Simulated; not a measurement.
Simulated powder pattern, Cu Kα, λ = 1.54184 Å (kinematic, ideal powder, no thermal factors, no anomalous dispersion; the 30 strongest lines at most, above 1 %, up to 2θ = 90°):

```tsv
2θ (°)	I/Imax (%)
14.00	1.1
28.22	12
29.80	25
32.72	24
41.22	50
42.37	100
42.89	8.7
46.41	77
47.20	28
52.87	25
55.90	2.2
59.94	19
61.05	17
66.69	4.9
67.52	2.6
67.54	1.7
68.58	1.6
69.40	3.7
69.99	3.9
74.12	1.4
75.09	6.7
75.34	15
76.50	2.5
77.48	2.4
80.00	28
81.68	13
84.00	12
```

The pattern belongs to a structure relaxed with PBEsol (plane waves, PAW).

Task: Which compound is it?
A. VSiB, Cmcm (Si on 4c, B on 4c, V on 4c)
B. CoSi, P2_13 (Co on 4a, Si on 4a)
C. TiSi2, Fddd (Ti on 8b, Si on 16f)
D. Si2BSb, R3m (B on 3a, Sb on 3a, Si on 3a, Si on 3a)

Result: A, VSiB, Cmcm (Si on 4c, B on 4c, V on 4c)

Task: Give the lattice parameters.

Result: a = 3.086 Å, b = 12.651 Å, c = 3.036 Å.

The start of the workflow was typed in or built on a structure type; neither database checked (COD, Materials Project) lists it. Whether it is the stable phase at ambient conditions was not checked. Symmetry was held in the PBEsol relaxation; its stability against distortions is not shown here. The workflow began spin-polarised and lost its moments.

Potentials: the earlier of the program's two PAW sets. The files were generated under PBE; for other functionals the program regenerates the frozen cores, and for LDA and PBEsol the local potential too.
